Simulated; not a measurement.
## Field gradients of Cs₆AlSb₃ from run to run

Cell of run 1: an entry of the Crystallography Open Database (COD), taken as it stands.

Space group P2_1/m (No. 11); a = 10.8446, b = 6.5069, c = 12.7074 Å, β = 100.95°.

```csv
site,Wyckoff,site symmetry,x,y,z
Cs1,2e,m,0.6186,0.2500,0.1741
Cs3,2e,m,0.2549,0.2500,0.2831
Cs5,2e,m,0.9576,0.2500,0.4230
Cs7,2e,m,0.5988,0.2500,0.8657
Cs9,2e,m,0.6316,0.2500,0.5190
Cs11,2e,m,0.9475,0.2500,0.0518
Al,2e,m,0.8244,0.7500,0.2209
Sb15,2e,m,0.6883,0.7500,0.3753
Sb17,2e,m,0.0701,0.7500,0.2679
Sb19,2e,m,0.7126,0.7500,0.0188
```

One atom of each set is listed.

Relaxed positions (PBE, cell held):

Cs1 (0.6195, 0.2500, 0.1748)
Cs3 (0.2549, 0.2500, 0.2831)
Cs5 (0.9575, 0.2500, 0.4223)
Cs7 (0.5978, 0.2500, 0.8653)
Cs9 (0.6311, 0.2500, 0.5186)
Cs11 (0.9470, 0.2500, 0.0521)
Al (0.8248, 0.7500, 0.2209)
Sb15 (0.6885, 0.7500, 0.3764)
Sb17 (0.0720, 0.7500, 0.2683)
Sb19 (0.7124, 0.7500, 0.0173)

All runs are DFT with the program (plane waves and PAW, scalar-relativistic unless spin–orbit coupling is named, Γ-centred meshes, Fermi–Dirac smearing where given) in this cell.

Run 1: PBE, gradients read without the response of the cores, atoms as given; 420 eV, 3×5×3 k-points, smearing 0.02 eV.
Run 2: PBE, gradients read without the response of the cores, atoms relaxed; 420 eV, 3×5×3 k-points, smearing 0.02 eV.
Run 3: r2SCAN, gradients read without the response of the cores, at the relaxed atoms; 500 eV, 3×5×3 k-points, smearing 0.02 eV.

**Question.** What does each run give, and what moves the gradients most?

**Answer.** 

| run | Sb15 V_zz (η) | Sb17 V_zz (η) | Sb19 V_zz (η) |
| --- | --- | --- | --- |
| 1 | 10.06 (0.93) | -12.65 (0.52) | -13.24 (0.81) |
| 2 | 10.78 (0.87) | -13.01 (0.61) | -13.75 (0.88) |
| 3 | 11.41 (0.82) | -13.53 (0.65) | -14.25 (0.92) |

V_zz in 10²¹ V/m²; 3 of the 10 sets of like atoms are followed. Against run 1, the gradient tensors on these sites move by at most 0.99 in run 2 (Sb19), 1.72 in run 3 (Sb19). Taken one at a time, the positions of the atoms (as given or relaxed) move the tensors on these sites by up to 0.99 (largest principal value of the change, on Sb19), the functional (r2SCAN with its higher cutoff) by 0.73 (Sb19).

Without spin–orbit coupling (the program notes it for Sb) the gradients can shift by some per cent, and by up to a factor of two, as the program warns.

Run times: 3 timed runs behind this (inputs of 20 atoms) took 6.7 to 13 min of wall time each, on one thread of AMD EPYC (Zen 3). Launch command: `dft run input.yaml --threads 1 --pin off --max-ram 3072MiB --backend cpu --events-out ev --progress --plain --runs-dir out`. The hosts were shared, so the times are rough. The program was a development build.
